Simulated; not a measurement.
With plane-wave PAW PBE, CaTiO₃ in the cubic perovskite structure (Pm-3m) relaxes to a = 3.882 Å. Ca has 12 nearest neighbours from 2.75 Å (cuboctahedral); Ti has 6 nearest neighbours from 1.94 Å (octahedral). Against the elements it lies at -3062 meV/atom, with no fitted shifts.

It is gapped at this level: 1.89 eV (indirect). The valence maximum lies at R and the conduction minimum at Γ. The screened hybrid HSE06 puts the gap at 3.34 eV.

An equation-of-state fit gives a bulk modulus of 176 GPa. The relaxed-ion elastic constants in GPa are C11 = 332, C12 = 97.9, C44 = 95.8. The elastic constants imply a Debye temperature near 756 K. Perturbation theory gives ε∞ = 6.25. Born charges are Ca +2.58, Ti +7.27, O -3.28 e. The phonon dispersion is unstable, down to 203i cm⁻¹. Without the LO–TO term the highest mode at Γ lies at 557 cm⁻¹. Bader charges are Ca +1.61, Ti +2.25, O -1.29 e.

The cell is a constructed one: a structure type filled with these elements; the Crystallography Open Database files this formula in space group No. 221, but the cells were not matched. Its standing as an ambient phase is unchecked. Symmetry was held in the PBE relaxation. The run is not spin-polarised. The references are the lowest solids computed at this level, not always the standard phases (solids in place of the gases).

Potentials: the later of the program's two PAW sets.
